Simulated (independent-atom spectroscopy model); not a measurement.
Simulated: specular X-ray reflectivity by Parratt recursion with Névot-Croce roughness and Henke factors; no beam divergence or background; θ is the grazing angle of incidence, not 2θ. Photon energy 17479.3 eV (λ = 0.7093 Å).

Q: A film of CaF₂ lies on SiO₂ (density 2.2 g/cm³, roughness 0.97 nm). What thickness, density and surface roughness give this curve?

```tsv
θ (°)	log₁₀ R
0.06	0.00
0.07	-0.01
0.08	-0.01
0.09	-0.01
0.1	-0.01
0.11	-0.03
0.12	-0.34
0.13	-0.83
0.14	-0.96
0.15	-1.68
0.16	-1.40
0.17	-1.48
0.18	-1.99
0.19	-2.08
0.2	-1.88
0.21	-2.04
0.22	-2.48
0.23	-2.51
0.24	-2.32
0.25	-2.42
0.26	-2.78
0.27	-2.94
0.28	-2.72
0.29	-2.72
0.3	-2.99
0.31	-3.29
0.32	-3.14
0.33	-3.03
0.34	-3.17
0.35	-3.49
0.36	-3.56
0.37	-3.38
0.38	-3.38
0.39	-3.61
0.4	-3.87
0.41	-3.77
0.42	-3.66
0.43	-3.75
0.44	-4.02
0.45	-4.14
0.46	-3.99
0.47	-3.96
0.48	-4.12
0.49	-4.37
0.5	-4.36
0.51	-4.24
0.52	-4.28
0.53	-4.48
0.54	-4.66
0.55	-4.59
0.56	-4.51
0.57	-4.60
0.58	-4.81
0.59	-4.91
0.6	-4.82
0.61	-4.80
0.62	-4.93
0.63	-5.13
0.64	-5.15
0.65	-5.08
```

A: The curve was made with thickness 42.4 nm, density 3.05 g/cm³ and roughness 0.74 nm. In a fit the fringe spacing fixes the thickness, the fringe contrast, and the critical angle where the film's is the higher one, the density, and the decay at high angle the roughness. Three successive clear minima on this grid, from 0.54° to 0.64°, give λ/(2Δsin θ) ≈ 41 nm without a refraction correction.
